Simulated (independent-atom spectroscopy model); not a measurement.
Calculated by the mixture rule from the Elam, Ravel and Sieber tables (narrow beam). Densities come from database cells, mostly DFT-relaxed, and some compounds are hypothetical. Photon energy 15 keV.

Task: Order these materials by μ/ρ (cm²/g), smallest first.
A. Y₂ZnSe₄ (4.81 g/cm³)
B. CuF₂ (4.859 g/cm³)
C. CaAlSiH (2.286 g/cm³)
D. YWC₂ (9.45 g/cm³)
E. SiHg₄Se₆ (6.938 g/cm³)
F. CsHf₂Br₉ (4.713 g/cm³)

Result: C (17.67), B (47.27), A (75.09), D (92.94), F (111.3), E (141.1).
